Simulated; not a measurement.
NaZr3: course of a relaxation

All numbers below come from an electronic-structure code, DFT r2SCAN, scalar-relativistic, plane waves, PAW. (500 eV cutoff, 10×10×10 k-mesh, Gaussian smearing of 0.10 eV, no spin polarisation)

What was changed in Zr3Ag: Ag → Na on all its sites, cell and atoms relaxed.

Command:

```bash
dft run input.yaml --threads 1 --pin off --max-ram 2560MiB --backend cpu --events-out ev --progress --plain --runs-dir out
```

Input:

```yaml
crystal:
  lattice:
    - [4.4951390519, 0.0, 0.0]
    - [0.0, 4.4951390519, 0.0]
    - [0.0, 0.0, 4.4895760416]
  atoms:
    - { symbol: Zr, position: [0.5, 0.5, 0.0] }
    - { symbol: Zr, position: [0.0, 0.5, 0.5] }
    - { symbol: Zr, position: [0.5, 0.0, 0.5] }
    - { symbol: Na, position: [0.0, 0.0, 0.0] }
basis:
  ecutwfc: 500
kpoints:
  mp_grid: { grid: [10, 10, 10] }
hamiltonian:
  xc: r2scan
scf:
  occupations: { method: gaussian, width: 0.1 }
output:
  forces: true
  stress: true
  eigenvalues: true
relax:
  adjacent_minimum: "off"
  f_tol: 0.01
  max_steps: 60
  cell: { stress_tol: 0.1 }
```

F is the free energy. Steps run on the plane waves of an earlier cell, but the last one, and at times one on the way, on a freshly chosen basis, so a repeated geometry can differ a little in energy.

Steps:

| step | F − F(1) (eV) | largest force component (eV/Å) | V (Å³/atom) | P (GPa) |
| --- | --- | --- | --- | --- |
| 1 | 0.0000 | 0.000 | 22.679 | 1.98 |
| 2 | -0.0077 | 0.000 | 23.780 | -1.18 |
| 3 | -0.0149 | 0.000 | 23.357 | -0.04 |
| 4 | -0.0160 | 0.000 | 23.357 | -0.04 |

Relaxed structure:

```
CELL_PARAMETERS angstrom
4.53836 0.00000 0.00000
0.00000 4.53836 0.00000
0.00000 0.00000 4.53596
ATOMIC_POSITIONS crystal
Zr 0.50000 0.50000 0.00000
Zr 0.00000 0.50000 0.50000
Zr 0.50000 0.00000 0.50000
Na 0.00000 0.00000 0.00000
```

Symmetry: Pm-3m, No. 221, cubic system. Conventional cell: a = 4.538 Å, b = 4.538 Å, c = 4.538 Å, α = 90.00°, β = 90.00°, γ = 90.00°. Zr (site symmetry 4/mmm) is surrounded by 8 Zr at 3.21 Å and 4 Na at 3.21 Å. Na (site symmetry m-3m) is surrounded by 12 Zr at 3.21 Å.

The run converged. It took 3.3 min on 1 thread of Arm Neoverse V1 (shared host), peak memory 0.76 GiB.